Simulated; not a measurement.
The relaxed structure here is a generated cell of TiFe: the first start was made by placing the elements on the sites of a structure type, and the end was not matched to a known phase here, so it may be hypothetical. Known forms of TiFe include space group No. 221.

A relaxed structure of TiFe. Space group P4₂/mmc (No. 131). Method: PBE (plane waves to 420 eV, PAW, scalar-relativistic).

```cif
data_Fe2Ti2
_chemical_formula_sum 'Ti2 Fe2'
_space_group_name_H-M_alt 'P42/mmc'
_space_group_IT_number 131
_space_group_name_Hall '-P 4c 2'
_cell_length_a 4.30602
_cell_length_b 4.30602
_cell_length_c 4.22814
_cell_angle_alpha 90.000
_cell_angle_beta 90.000
_cell_angle_gamma 90.000
loop_
_atom_site_label
_atom_site_type_symbol
_atom_site_symmetry_multiplicity
_atom_site_Wyckoff_symbol
_atom_site_fract_x
_atom_site_fract_y
_atom_site_fract_z
_atom_site_occupancy
Ti1 Ti 2 c 0.00000 0.50000 0.00000 1
Fe1 Fe 2 e 0.00000 0.00000 0.25000 1
```

Predict the magnetic moment from PBE.

Zero (the starting moments vanished).

No spin polarisation in the result: the starting moments vanished. A magnetic state may lie lower.

The run could not lower the symmetry of its start; a shaken copy of this end point relaxes with PBE to Pm-3m (No. 221), 1.37 eV/atom lower.
